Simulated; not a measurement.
BeCdS2:
```xyz
4
Lattice="3.7181 0.0000 0.0000 -1.8590 3.2199 0.0000 0.0000 0.0000 6.3558" Properties=species:S:1:pos:R:3 pbc="T T T"
Cd     0.0000     2.1466     0.1321
S      0.0000     2.1466     2.6045
Be     1.8590     1.0733     3.2269
S      1.8590     1.0733     5.2862
```

x, y and z are the axes in which the lattice vectors are written.

Task: Give the proper piezoelectric stress tensor with relaxed ions from DFT-PBEsol with PAW potentials.

Result: In C/m², rows x, y, z, Voigt columns; mesh uncertainty up to 0.00.
```
 0.00   0.00   0.00   0.00  -0.10  -0.47
-0.47   0.47   0.00  -0.10   0.00   0.00
-0.13  -0.13   0.08   0.00   0.00   0.00
```

The elastic tensor of the same run (GPa):

|  | 1 | 2 | 3 | 4 | 5 | 6 |
|---|---|---|---|---|---|---|
| 1 | 96.7 | 46.8 | 47.2 | 2.3 | 0.0 | 0.0 |
| 2 | 46.8 | 96.7 | 47.2 | -2.3 | 0.0 | 0.0 |
| 3 | 47.2 | 47.2 | 176 | 0.0 | 0.0 | 0.0 |
| 4 | 2.3 | -2.3 | 0.0 | 25.3 | 0.0 | 0.0 |
| 5 | 0.0 | 0.0 | 0.0 | 0.0 | 25.3 | 2.3 |
| 6 | 0.0 | 0.0 | 0.0 | 0.0 | 2.3 | 25.0 |

Task: Convert to strain constants d = e·S.

Result: In pC/N:
```
  0.0    0.0    0.0    0.0   -2.4  -18.6
 -9.3    9.3    0.0   -2.4    0.0    0.0
 -1.3   -1.3    1.1    0.0    0.0    0.0
```

Space group P3m1. The start of the workflow was typed in or built on a structure type; neither database checked (COD, Materials Project) lists it. Whether it is the stable phase at ambient conditions was not checked. Symmetry was held in the PBEsol relaxation; its stability against distortions is not shown here. The volume moved by 22 % from the start of the relaxation. Signs of piezoelectric constants follow the polarity of the cell as given.

Potentials: the earlier of the program's two PAW sets. The files were generated under PBE; for other functionals the program regenerates the frozen cores, and for LDA and PBEsol the local potential too.
